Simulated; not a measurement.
Input file for the program:

Input:
```yaml
crystal:
  lattice:
    - [2.6468476853, 0.0, 0.0]
    - [-1.3234238427, 2.2922373354, 0.0]
    - [0.0, 0.0, 7.8952508848]
  atoms:
    - { symbol: Hf, position: [0.0, 0.0, 0.0] }
    - { symbol: B, position: [0.3333333333, 0.6666666667, 0.5] }
    - { symbol: N, position: [0.6666666667, 0.3333333333, 0.5] }
kpoints:
  mp_grid: { grid: [18, 18, 5] }
basis: { xc_grid: 2 }
hamiltonian:
  xc: pbe
  pseudopotentials: { paw: { folder: ./paw }, kind: paw }
scf:
  occupations: { method: gaussian, width: 0.05 }
relax:
  f_tol: 0.01
  max_steps: 60
  cell: { stress_tol: 0.015 }
output: { eigenvalues: true }
```

Output (shortened):

```
Pseudopotential: Hf, paw, valence charge 26
Pseudopotential: B, paw, valence charge 3
Pseudopotential: N, paw, valence charge 5
Functional definition: PBE
Crystal: 3 atoms, lattice volume = 47.902 Å³
Basis set: ecut = 420 eV, 957 PW (Γ), exchange–correlation on 36×36×108 points (8 copies of the dense FFT grid, shifted against one another)
Bands: 21, of which v1, the nominal top of the filled ones, is band 17 counted from 1 (16 counted from 0)
Symmetry: 12 space group operations
Space group: P-6m2 (ITA 187), of the structure as read, at distance tolerance 3.6e-5 Å
k-points: 111 of 1620 (time reversal used)
SCF 1 converged in 9 iterations: F = -16261.720722 eV  dr2 = 7.85e-9
relax step   1: F+E_penalty+E_count = -16261.72072205 eV  Δ(F+E_penalty+E_count) = +0.000e0 eV  max|allowed force component| = 9.946e-17 eV/Å  Δτ_max = 0.0000 Å  P = -0.276 GPa  Ω = 47.902 Å³  (9 SCF iters, dr2 threshold 1.00e-7 eV, accepted)
Crystal: 3 atoms, lattice volume = 47.720 Å³
the search or the solves at the SCF's close seem to have found levels that the self-consistency loop had missed (the run counts 1) …
SCF 2 converged in 5 iterations: F = -16261.721079 eV  dr2 = 9.89e-8
relax step   2: F+E_penalty+E_count = -16261.72107913 eV  Δ(F+E_penalty+E_count) = -3.571e-4 eV  max|allowed force component| = 5.443e-16 eV/Å  Δτ_max = 0.0000 Å  P = -0.079 GPa  Ω = 47.720 Å³  energy of the carried Pulay correction = +2.036e-4 eV  (5 SCF …
Crystal: 3 atoms, lattice volume = 47.480 Å³
the search or the solves at the SCF's close seem to have found levels that the self-consistency loop had missed (the run counts 1) …
SCF 3 converged in 7 iterations: F = -16261.721427 eV  dr2 = 9.45e-10
relax step   3: F+E_penalty+E_count = -16261.72142673 eV  Δ(F+E_penalty+E_count) = -3.476e-4 eV  max|allowed force component| = 7.415e-16 eV/Å  Δτ_max = 0.0000 Å  P = +0.060 GPa  Ω = 47.480 Å³  energy of the carried Pulay correction = +4.709e-4 eV  (7 SCF …
Crystal: 3 atoms, lattice volume = 47.360 Å³
the search or the solves at the SCF's close seem to have found levels that the self-consistency loop had missed (the run counts 1) …
SCF 4 converged in 5 iterations: F = -16261.721584 eV  dr2 = 1.47e-8
relax step   4: F+E_penalty+E_count = -16261.72158356 eV  Δ(F+E_penalty+E_count) = -1.568e-4 eV  max|allowed force component| = 1.847e-16 eV/Å  Δτ_max = 0.0000 Å  P = +0.059 GPa  Ω = 47.360 Å³  energy of the carried Pulay correction = +6.037e-4 eV  (5 SCF …
Crystal: 3 atoms, lattice volume = 47.330 Å³
SCF 5 converged in 5 iterations: F = -16261.721623 eV  dr2 = 1.48e-9
relax step   5: F+E_penalty+E_count = -16261.72162325 eV  Δ(F+E_penalty+E_count) = -3.969e-5 eV  max|allowed force component| = 6.120e-16 eV/Å  Δτ_max = 0.0000 Å  P =  0.000 GPa  Ω = 47.330 Å³  energy of the carried Pulay correction = +6.351e-4 eV  (5 SCF …
Crystal: 3 atoms, lattice volume = 47.330 Å³
SCF 6 converged in 6 iterations: F = -16261.721037 eV  dr2 = 2.53e-12
relax step   6: F+E_penalty+E_count = -16261.72103676 eV  Δ(F+E_penalty+E_count) = +5.865e-4 eV  max|allowed force component| = 5.015e-16 eV/Å  Δτ_max = 0.0000 Å  P = -0.020 GPa  Ω = 47.330 Å³  stress off target by 3.96e-2 GPa  SCF on the basis re-selected at …
Crystal: 3 atoms, lattice volume = 47.217 Å³
the search or the solves at the SCF's close seem to have found levels that the self-consistency loop had missed (the run counts 1) …
SCF 7 converged in 7 iterations: F = -16261.721180 eV  dr2 = 3.49e-10
relax step   7: F+E_penalty+E_count = -16261.72117962 eV  Δ(F+E_penalty+E_count) = -1.429e-4 eV  max|allowed force component| = 4.329e-16 eV/Å  Δτ_max = 0.0000 Å  P = -0.007 GPa  Ω = 47.217 Å³  energy of the carried Pulay correction = +1.237e-4 eV  (7 SCF …
Crystal: 3 atoms, lattice volume = 47.156 Å³
SCF 8 converged in 9 iterations: F = -16261.721249 eV  dr2 = 6.13e-14
relax step   8: F+E_penalty+E_count = -16261.72124903 eV  Δ(F+E_penalty+E_count) = -6.941e-5 eV  max|allowed force component| = 2.722e-16 eV/Å  Δτ_max = 0.0000 Å  P =  0.000 GPa  Ω = 47.156 Å³  energy of the carried Pulay correction = +1.905e-4 eV  (9 SCF iters, accepted)
Crystal: 3 atoms, lattice volume = 47.156 Å³
SCF 9 converged in 7 iterations: F = -16261.721074 eV  dr2 = 8.34e-14
relax step   9: F+E_penalty+E_count = -16261.72107376 eV  Δ(F+E_penalty+E_count) = +1.753e-4 eV  max|allowed force component| = 3.124e-16 eV/Å  Δτ_max = 0.0000 Å  P = -0.003 GPa  Ω = 47.156 Å³  stress off target by 9.20e-3 GPa  SCF on the basis re-selected at …
SCF converged after 7 iterations
Free energy (F): -16261.721074 eV
Harris-Foulkes:  -16261.721074 eV  (|F-HF|=1.09e-11)
Internal energy: -16261.718858 eV  (E = F + TS)
E sigma→0 (E₀):  -16261.719966 eV
Entropy (-TS):   -0.002216 eV (-0.739 meV/atom)
Fermi energy:    10.438981 eV
--- Per-component energies (eV) ---
  E_band       = -181.612064
  E_kinetic    = 595.516664
  E_local      = -10724.893440  (includes V_loc(G=0)·N_el)
  E_nonlocal   = 97.680195
  E_hartree    = 5150.429718
  E_xc         = -359.740242
  E_vxc        = -369.895304  (∫ρ·V_xc dr)
  E_paw        = -7902.141053  (= ΣΔE_a)
  E_vpaw       = -80.880643  (= ΣTr[D̂ρ^β])
  E_aug_tail   = 0.000998  (compensation charges beyond the density's cutoff)
  E_ewald      = -3118.571697
  E_smearing   = -0.002216  (= −TS)
  E_closure    =  0.000000  (closes the sum)
  Σ components = -16261.721074   (vs F -16261.721074, Δ=0.00e0)
--- Forces (eV/Å), atoms counted from 1 ---
  atom   1  Hf     0.00000000     0.00000000     0.00000000
  atom   2  B      0.00000000     0.00000000     0.00000000
  atom   3  N      0.00000000     0.00000000     0.00000000
  max |Σ_I F_I| component: 3.95e-16 eV/Å
--- Stress (GPa, compression-positive) ---
       -0.000462       0.000000       0.000000
        0.000000      -0.000462       0.000000
        0.000000       0.000000      -0.009203
  P = ⅓ Tr σ = -0.0034 GPa (-0.034 kbar)
--- Band table (eV; the first three rows and the last of 111) ---
  k-point 0: bands = ["-51.0640", "-19.8560", "-18.3133", "-18.3133", "-8.2982", "-1.0056", "-0.8145", "-0.7568", "-0.7568", "-0.6626", "-0.6626", "-0.6189", "3.8300", "4.7552", "6.9333", "6.9333", "9.3839", "11.6197", "12.6412", "12.6412", "16.2286"]
  k-point 1: bands = ["-51.0640", "-19.8560", "-18.3133", "-18.3133", "-8.2980", "-1.0056", "-0.8145", "-0.7568", "-0.7568", "-0.6626", "-0.6626", "-0.6189", "3.7436", "4.8686", "6.9334", "6.9334", "9.5118", "11.3041", "12.6412", "12.6412", "16.5087"]
  k-point 2: bands = ["-51.0640", "-19.8560", "-18.3133", "-18.3133", "-8.2976", "-1.0055", "-0.8145", "-0.7568", "-0.7568", "-0.6626", "-0.6626", "-0.6189", "3.6322", "5.0240", "6.9337", "6.9337", "9.8690", "10.6762", "12.6411", "12.6411", "16.9723"]
  k-point 110: bands = ["-50.6480", "-20.3980", "-20.3976", "-19.2755", "-5.2285", "-0.9132", "-0.7637", "-0.7637", "-0.7255", "-0.7255", "-0.7033", "-0.6915", "1.4049", "1.4772", "8.3900", "10.6851", "10.7156", "11.5354", "11.6608", "12.7364", "14.1373"]
--- Relaxed structure (7 steps of the walk, 7 accepted, 2 SCFs on fresh bases) ---
  F+E_penalty+E_count = -16261.72107376 eV   max|allowed force component| = 3.124e-16 eV/Å   (the final SCF, on the basis selected at the relaxed cell)
  cell:  # Å, volume = 47.1561 Å³
    - [2.6454484798238447, 2.885219941741272e-11, 7.376039266591505e-19]
    - [-1.3227242399369095, 2.2910255879159487, -3.688019633365519e-19]
    - [2.2001900928992222e-18, 0.0, 7.780519254966252]
  atoms:
    - { symbol: Hf, position: [0.0, 0.0, 0.0] }
    - { symbol: B, position: [0.3333333333333334, 0.6666666666666667, 0.5] }
    - { symbol: N, position: [0.6666666666666666, 0.33333333333333337, 0.5] }
```

Cost: roughly 2.8 core-minutes on shared cores.

The start of the workflow was typed in or built on a structure type; neither database checked (COD, Materials Project) lists it. Whether it is the stable phase at ambient conditions was not checked. The cell was relaxed with PBE under the symmetry of its start; its stability against distortions is not shown here. The run is not spin-polarised. Spin–orbit coupling is left out wherever it is not named.

Potentials: the earlier of the program's two PAW sets.

The program is a plane-wave DFT code.
